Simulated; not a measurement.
Task: Name crystals whose computed values (LDA in a plane-wave PAW code) fall in these windows: highest Γ mode, no LO–TO term (cm⁻¹) 440 to 560; gap (eV) 2.0 to 2.4.

Result: 

```tsv
crystal	highest Γ mode, no LO–TO term (cm⁻¹)	gap (eV)
BaTiO3, R3m (Ba on 3a, Ti on 3a, O on 9b)	511	2.15
CeO2, fluorite	447	2.02
```
Others may fit too.

Caveat: not the usual ambient phase: BaTiO3, R3m (Ba on 3a, Ti on 3a, O on 9b). All cells were relaxed under the symmetry of their starts (and spin orders); stability against distortions was not tested throughout. Rows with no word on spin ran without spin polarisation. No Hubbard U is applied. Spin–orbit coupling is left out wherever it is not named.

Potentials: the later of the program's two PAW sets.
